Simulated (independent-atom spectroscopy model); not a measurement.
Model calculation of the specular X-ray reflectivity by Parratt recursion with Névot-Croce roughness and Henke factors; no beam divergence or background; θ is the grazing angle of incidence, not 2θ. Photon energy 10000 eV (λ = 1.2398 Å).

Question: A film of Ta lies on Si (density 2.33 g/cm³, roughness 0.38 nm). What thickness, density and surface roughness give this curve?

(θ (°), log₁₀ R): (0.100, -0.04), (0.150, -0.07), (0.200, -0.12), (0.250, -0.17), (0.300, -0.26), (0.350, -0.38), (0.400, -0.57), (0.450, -0.84), (0.500, -1.24), (0.550, -1.83), (0.600, -2.76), (0.650, -2.73), (0.700, -2.31), (0.750, -2.19), (0.800, -2.22), (0.850, -2.36), (0.900, -2.61), (0.950, -3.00), (1.000, -3.67), (1.050, -6.82), (1.100, -3.95), (1.150, -3.51), (1.200, -3.37), (1.250, -3.36), (1.300, -3.46), (1.350, -3.65), (1.400, -3.96), (1.450, -4.43), (1.500, -5.10), (1.550, -5.01), (1.600, -4.60), (1.650, -4.41), (1.700, -4.36), (1.750, -4.40), (1.800, -4.53), (1.850, -4.74), (1.900, -5.02), (1.950, -5.34), (2.000, -5.52), (2.050, -5.45), (2.100, -5.34), (2.150, -5.29), (2.200, -5.30), (2.250, -5.38), (2.300, -5.52), (2.350, -5.69), (2.400, -5.88), (2.450, -6.03), (2.500, -6.11), (2.550, -6.13)

Answer: The curve was made with thickness 7.25 nm, density 14.76 g/cm³ and roughness 0.61 nm. In a fit the fringe spacing fixes the thickness, the fringe contrast, and the critical angle where the film's is the higher one, the density, and the decay at high angle the roughness. Three successive clear minima on this grid, from 1.05° to 2°, give λ/(2Δsin θ) ≈ 7.5 nm without a refraction correction.
